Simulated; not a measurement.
GdPd$_{2}$ in space group I4/mmm (No. 139; Pd on 4d, Gd on 2a) at seven volumes, DFT-PBE with PAW potentials, shape and atoms relaxed at each. One row is withheld.

| V (Å³/atom) | P (GPa) |
|---|---|
| 20.322 | 10.18 |
| 20.992 | 6.18 |
| 21.662 | 2.83 |
| 22.332 | 0.00 |
| 23.002 | -2.38 |
| 23.672 | ? |
| 24.342 | -6.03 |

Fit the shown pressures and predict the withheld one.

Third-order Birch–Murnaghan: P = (3/2)B₀(x^(7/2) − x^(5/2))[1 + (3/4)(B′ − 4)(x − 1)] with x = (V₀/V)^(2/3). Least squares on the six rows gives V₀ = 22.332 Å³/atom, B₀ = 86.05 GPa, B′ = 4.79. At V = 23.672, x = 0.9619 and P = -4.36 GPa. The run itself gave -4.36 GPa.

The workflow started from an entry of the Crystallography Open Database (COD). Whether it is the stable phase at ambient conditions was not checked. The cell was relaxed with PBE under the symmetry of its start; whether a distortion lowers the energy is not shown. Spin order of the final state: ferromagnetic, chosen from 4 collinear starts compared on coarse meshes (ties went to the first, and starts can fall back to one state), not a proven ground state. The volume moved by -18 % from the start of the relaxation. Gd on 2a and Pd on 4d are the metal sites of the ThCr$_{2}$Si$_{2}$ type, whose 4e site is empty here. The filed cell probably lacks the atoms of that site, so this crystal is best taken as hypothetical and its B₀ not as that of real GdPd$_{2}$. The 4f shell is in the valence, and the state reached may lie above the lowest one. No Hubbard U is applied. Spin–orbit coupling is left out wherever it is not named.

Potentials: the later of the program's two PAW sets.
